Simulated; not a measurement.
**Troubleshooting: Co3O4**

The cell (14 atoms) is Co3O4 as an experimental structure (space group Fd-3m). Source: COD entry 9005888; it may be a high-temperature, high-pressure or metastable form.

All numbers below come from DFT, PBE, PAW, plane waves, scalar-relativistic.

```yaml
crystal:
  lattice:
    - [0.0, 4.0484, 4.0484]
    - [4.0484, 0.0, 4.0484]
    - [4.0484, 4.0484, 0.0]
  atoms:
    - { symbol: Co, position: [0.75, 0.75, 0.75], spin: 3.0 }
    - { symbol: Co, position: [0.5, 0.5, 0.5], spin: 3.0 }
    - { symbol: Co, position: [0.125, 0.125, 0.125], spin: 3.0 }
    - { symbol: Co, position: [0.625, 0.125, 0.125], spin: 3.0 }
    - { symbol: Co, position: [0.125, 0.125, 0.625], spin: 3.0 }
    - { symbol: Co, position: [0.125, 0.625, 0.125], spin: 3.0 }
    - { symbol: O, position: [0.888, 0.888, 0.888] }
    - { symbol: O, position: [0.914, 0.362, 0.362] }
    - { symbol: O, position: [0.888, 0.888, 0.336] }
    - { symbol: O, position: [0.362, 0.914, 0.362] }
    - { symbol: O, position: [0.336, 0.888, 0.888] }
    - { symbol: O, position: [0.362, 0.362, 0.362] }
    - { symbol: O, position: [0.888, 0.336, 0.888] }
    - { symbol: O, position: [0.362, 0.362, 0.914] }
magnetization:
  spin_polarized: true
hamiltonian:
  xc: pbe
  pseudopotentials: { kind: paw }
basis:
  ecutwfc: 420
kpoints:
  mp_grid: { grid: [3, 3, 3] }
scf:
  occupations: { method: gaussian, width: 0.05 }
  lower_state_search: "off"
  algorithm: density_mixing
  max_iter: 100
  mixing: { algorithm: anderson, ndim: 1, beta: 1.0, preconditioner: kerker }
output:
  forces: true
  stress: true
```

The starting density is a sum of atomic densities.

A semilocal functional without U tends to delocalise d and f electrons, and can give a metal where the real compound is an insulator. Gaps of semilocal functionals run low against measured ones. Only one magnetic start was run, with no search, so the state need not be the lowest.

The run was started with:
```sh
dft run input.yaml --threads 2 --pin off --max-ram 5120MiB --backend cpu --events-out ev --progress --plain --runs-dir out
```

It took 3.1 min on 2 threads of Arm Neoverse V1, with other jobs on the host, peak memory 0.47 GiB.

| iteration | Harris–Foulkes energy + 35302 (eV) | largest residual (eV) | M (μB) | absolute moment (μB) |
| --- | --- | --- | --- | --- |
| 1 | 0.4852 | 1.42e+02 | 6.09 | 6.26 |
| 2 | -111.9005 | 9.67e+02 | 10.93 | 11.32 |
| 3 | -578.8004 | 1.88e+03 | 3.02 | 3.22 |
| 4 | -1257.7087 | 3.99e+03 | 2.54 | 2.85 |
| 5 | -1979.0068 | 4.83e+03 | 1.85 | 1.86 |
| 6 | -2620.2982 | 5.69e+03 | 2.34 | 2.64 |
| 10 | -2931.8668 | 5.93e+03 | 2.37 | 3.04 |
| 17 | -2748.2670 | 5.94e+03 | 1.41 | 1.50 |
| 19 | -2750.0181 | 5.94e+03 | 1.41 | 1.46 |
| 28 | -2953.8312 | 5.94e+03 | 1.09 | 1.14 |
| 37 | -2753.3949 | 5.93e+03 | 0.00 | 0.01 |
| 46 | -2954.3692 | 5.93e+03 | 0.00 | 0.01 |
| 55 | -2753.4133 | 5.94e+03 | 0.00 | 0.01 |
| 64 | -2954.5209 | 5.94e+03 | -0.01 | 0.01 |
| 73 | -2753.4695 | 5.94e+03 | 0.00 | 0.01 |
| 82 | -2954.6475 | 5.94e+03 | 0.01 | 0.01 |
| 91 | -2753.4553 | 5.94e+03 | 0.00 | 0.01 |
| 96 | -2954.3291 | 5.94e+03 | -0.01 | 0.01 |
| 97 | -2753.3756 | 5.93e+03 | 0.00 | 0.00 |
| 98 | -2954.0404 | 5.93e+03 | 0.00 | 0.00 |
| 99 | -2753.1667 | 5.94e+03 | 0.00 | 0.00 |
| 100 | -2954.9294 | 5.94e+03 | 0.00 | 0.00 |

The run ends with: did not converge after 100 iterations: dr2 = 5.94e3 (threshold 1.00e-7), under the density mixer `anderson` [...]

Problem. What is the cause, and what cures it?

Solution. The run falls into a cycle of 2 steps and the residual stays around 6e+03 eV: the energy estimate swings by 200 eV, as each step overshoots and the next one undoes it. Simple mixing is stable only while β stays under 2 divided by the largest eigenvalue of the (preconditioned) dielectric matrix; here it overshoots. Changes that cure it: a switch to direct minimisation allowed after 20 iterations, with a limit of 100 (59 iterations). Converges, but to another state than the default run: mixing history raised to 8 (58 iterations, a free energy 128 meV/atom higher, forces change by up to 0.678 eV/Å, pressure -3.4 GPa against 0.5, moments Co1 0.00, Co2 0.00, Co3 0.00, Co4 0.00, Co5 0.00, Co6 0.00 μB against Co1 2.18, Co2 2.18, Co3 0.10, Co4 0.10, Co5 0.10, Co6 0.10). No help: preconditioner removed (cycles, last residual 5e+04 eV); β lowered to 0.25 (cycles, last residual 9e+02 eV).
